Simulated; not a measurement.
Each is relaxed and computed with plane-wave PAW r²SCAN. Which is the only one with a gap?
A) BaTiO3, Amm2 (Ba on 2a, Ti on 2b, O on 4e, O on 2a)
B) TiH, P4_2/mmc (Ti on 2c, H on 2e)
C) Ti2HC, R-3m (Ti on 6c, H on 3a, C on 3b)
D) Ti2AlGe3, Amm2 (Pearson symbol oS12)

A, BaTiO3, Amm2 (Ba on 2a, Ti on 2b, O on 4e, O on 2a). BaTiO3: gap 2.66 eV (indirect); Ti2AlGe3: metal; TiH: metal; Ti2HC: metal. Not the usual ambient phase: BaTiO3, Amm2 (Ba on 2a, Ti on 2b, O on 4e, O on 2a). Standing as an ambient phase not checked: Ti2AlGe3, Amm2 (Pearson symbol oS12); TiH, P4_2/mmc (Ti on 2c, H on 2e); Ti2HC, R-3m (Ti on 6c, H on 3a, C on 3b). Perhaps ordered models of mixed-site phases: Ti2AlGe3, Amm2 (Pearson symbol oS12). All cells were relaxed under the symmetry of their starts (and spin orders); stability against distortions was not tested throughout. Rows with no word on spin ran without spin polarisation. Spin–orbit coupling is left out wherever it is not named.

Potentials: the later of the program's two PAW sets.
